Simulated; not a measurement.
Li3P, first-principles data

Li3P:
```
CELL_PARAMETERS angstrom
      4.22836     0.00000     0.00000
     -2.11418     3.66187     0.00000
      0.00000     0.00000     7.55709
ATOMIC_POSITIONS crystal
  Li 0.00000 0.00000 0.25000
  Li 0.00000 0.00000 0.75000
  Li 0.33333 0.66667 0.58428
  Li 0.66667 0.33333 0.41572
  Li 0.66667 0.33333 0.08428
  Li 0.33333 0.66667 0.91572
  P  0.33333 0.66667 0.25000
  P  0.66667 0.33333 0.75000
```

Space group P6_3/mmc (No. 194); conventional cell a = b = 4.2284 Å, c = 7.5571 Å, α = β = 90.00°, γ = 120.00°.

Method: DFT-r²SCAN with PAW potentials. The cell and atoms are relaxed at this level. Other levels are named where they apply.

Cell and energy:

```yaml
volume_per_atom: 14.63 Å³
density: 1.47 g/cm³
Formation energy from the elements (no fitted shifts): -0.80 eV/atom
```

Electronic structure:

```yaml
band_gap: 1.10 eV (indirect)
valence_band_maximum: at Γ
conduction_band_minimum: at K (2 equivalent valleys)
smallest_direct_gap_on_the_standard_path: 2.53 eV
electron_effective_mass: 0.24, 0.36, 0.36 mₑ (principal values)
Hole effective mass, band 1 of 2 at the edge: 2.0 along x, 2.5 along z (mₑ)
Hole effective mass, band 2 of 2 at the edge: 0.28 along x, 2.5 along z (mₑ)
HSE06 gap on the r²SCAN cell: 1.30 eV
```

Mechanics:

```yaml
Bulk modulus (Birch–Murnaghan fit): 41.1 GPa
Pressure derivative B′: 3.7
```

Charges:

```yaml
bader_charges: Li +0.85 to +0.86, P -2.57 e
```

The workflow started from a Materials Project entry (that database holds measured and hypothetical structures alike); the Crystallography Open Database files this formula in space group No. 194, but the cells were not matched. Its standing as an ambient phase is unchecked. The cell was relaxed with r²SCAN under the symmetry of its start; its stability against distortions is not shown here. The references are the lowest solids computed at this level, not always the standard phases.

Potentials: the later of the program's two PAW sets.
